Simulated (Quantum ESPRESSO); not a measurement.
**Quadrupole interaction in BaReH₉**

```
CELL_PARAMETERS angstrom
      5.22524     0.00000     0.00000
     -2.61262     4.52519     0.00000
      0.00000     0.00000     9.69047
ATOMIC_POSITIONS crystal
  Ba 0.00000 0.00000 0.50000
  Ba 0.00000 0.00000 0.00000
  Re 0.66667 0.33333 0.75000
  Re 0.33333 0.66667 0.25000
  H  0.53321 0.06643 0.87364
  H  0.46679 0.93357 0.12636
  H  0.46679 0.53321 0.37364
  H  0.53321 0.46679 0.62636
  H  0.93357 0.46679 0.87364
  H  0.06643 0.53321 0.12636
  H  0.46679 0.93357 0.37364
  H  0.53321 0.06643 0.62636
  H  0.53321 0.46679 0.87364
  H  0.46679 0.53321 0.12636
  H  0.06643 0.53321 0.37364
  H  0.93357 0.46679 0.62636
  H  0.29943 0.14971 0.75000
  H  0.70057 0.85029 0.25000
  H  0.14971 0.29943 0.25000
  H  0.85029 0.70057 0.75000
  H  0.85029 0.14971 0.75000
  H  0.14972 0.85029 0.25000
```
Geometry: a computed entry of the Materials Project; it was not checked against measured cells. It is BaReH9 in P6₃/mmc; whether this form has been observed was not checked. Stability against distortions was not tested. Forces on the atoms reach 0.18 eV/Å at this level. The run has no spin polarisation.

Computed: field gradients by PBE PAW (JTH datasets; density from pw.x of a modified build of Quantum ESPRESSO, gradients reconstructed from it by a script), 30 Ha, k-mesh 5×5×3 through Γ.

| site | site symmetry | Vzz (10²¹ V/m²) | η_Q | ∣C_Q∣ (MHz) |
|---|---|---|---|---|
| Ba (atoms 1, 2) | -3m | -2.97 | 0.00 | 17.6 (¹³⁷Ba) |
| Re (atoms 3, 4) | -6m2 | 3.81 | 0.00 | 191 (¹⁸⁷Re) |
| H1 (atoms 5, 6, 7, 8, 9, 10, …) | m | 1.17 | 0.16 | 0.081 (²H) |
| H2 (atoms 17, 18, 19, 20, 21, 22) | mm2 | 1.37 | 0.22 | 0.095 (²H) |

Quadrupole moments taken as inputs (sizes, barn, from the tables of PySCF and pymatgen): ¹³⁷Ba 0.245, ¹⁸⁷Re 2.07, ²H 0.00286.

Principal values are ordered |Vxx| ≤ |Vyy| ≤ |Vzz|, η = (Vxx − Vyy)/Vzz, and C_Q = eQVzz/h is given by its size. Cores are frozen. Against all-electron runs on small test molecules, this scheme's |Vzz| missed by −3 to +1 % on H. Ba, Re had no test against all-electron runs. Spin–orbit coupling is left out, a limit on Ba, Re.
